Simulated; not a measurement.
## From a trial cell to the properties of RaS, relaxed from a CuPt-type start to space group Fm-3m (read at 0.02 Å)

The computed numbers are results of r²SCAN, scalar-relativistic (no spin polarisation) in a plane-wave PAW code at 600 eV, 6×6×6 k-mesh, Gaussian smearing of 0.05 eV; PAW files: the program's generated set soft_2.

This is a trial structure: the heavier alkaline earths' oxides and chalcogenides take the rock-salt structure.

The first cell:

```
Ra S
1.0
     2.33791    1.34979    3.84486
    -2.33791    1.34979    3.84486
     0.00000   -2.69958    3.84486
Ra S
1 1
Cartesian
  0.0000 0.0000 5.7673
  0.0000 0.0000 0.0000
```

The runs in order:

```tsv
run	level	k-mesh	kind	V (Å³/atom)	P (GPa)	E − E(final) (meV/atom)	gap on the mesh (eV)
1	PBE	6×6×6	shape and atoms relaxed, volume fixed	36.40	0.0	–	2.43
2	r²SCAN	6×6×6	shape and atoms relaxed, volume fixed	36.40	-0.1	0.1	2.78
3	r²SCAN	6×6×6	shape and atoms relaxed, volume fixed	36.25	0.1	0.0	2.78
```

The final structure (symmetry read at 0.01 Å). It takes space group Fm-3m (No. 225, cubic). Conventional cell: a = 6.619 Å, b = 6.619 Å, c = 6.619 Å, α = 90.00°, β = 90.00°, γ = 90.00°. Ra (site symmetry m-3m) has 6 S at 3.31 Å as nearest neighbours. S (site symmetry m-3m) is surrounded by 6 Ra at 3.31 Å. (Neighbours are counted to 15 % beyond the shortest distance.)

```csv
atom,site,symmetry,x,y,z
Ra,4b,m-3m,0.0000,0.0000,0.5000
S,4a,m-3m,0.0000,0.0000,0.0000
```

- At the final geometry the gap, band path included, is 2.78 eV.
- The equation of state gives B0 = 41 GPa and B0′ = 4.5.
- The elastic tensor is positive definite (smallest eigenvalue 16.2 GPa).
- Against the elements' standard states, run alike and uncorrected, the formation energy is -2.27 eV/atom.
- The runs in the table took roughly 1.1 core-minutes.

**Reading the result.**

Formal charges Ra²⁺, S²⁻ balance and leave closed shells on every ion, so a band insulator is expected, and the gap is 2.78 eV.

Bader charges against formal ones: Ra +1.50 (+2), S −1.50 (−2). The cations give up 75 % of the formal charge; Bader charges stay under formal ones because the anions' density reaches into the cations' basins.

Kohn–Sham gaps of semilocal functionals lie under measured ones, often by a third or more. For elements this heavy, spin–orbit coupling would shift levels and gaps; it isn't included here.
